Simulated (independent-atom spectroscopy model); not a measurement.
## Angle-resolved photoemission from 3.7 nm In₂O₃ on Al₂O₃

Model calculation of the angle-resolved photoelectron peak ratio of a uniform film on a substrate, with effective attenuation lengths from TPP-2M inelastic mean free paths (nominal band gaps) corrected for elastic scattering by the single-scattering albedo, Dirac-Hartree-Slater cross sections, magic-angle geometry in the dipole approximation. Angles are from the surface normal. Film In₂O₃ (6.42 g/cm³) on Al₂O₃ (3.95 g/cm³), photon energy 1253.6 eV, peaks In 3d5/2 (film) and Al 2s (substrate).

Attenuation lengths: 1.30 nm for the film peak in the film, 1.72 nm for the substrate peak in the film and 2.39 nm in the substrate.

The ratio is R = R∞·[1 − exp(−d/(L_f cos θ))]/exp(−d/(L_s cos θ)), with L_f and L_s the first two lengths and R∞ = 6.178 the ratio of the bulk signals, which holds the third.

```csv
emission angle (°),film/substrate ratio
0,49.7
10,51.6
20,57.7
30,70.9
40,99.3
45,126
50,172
55,259
```
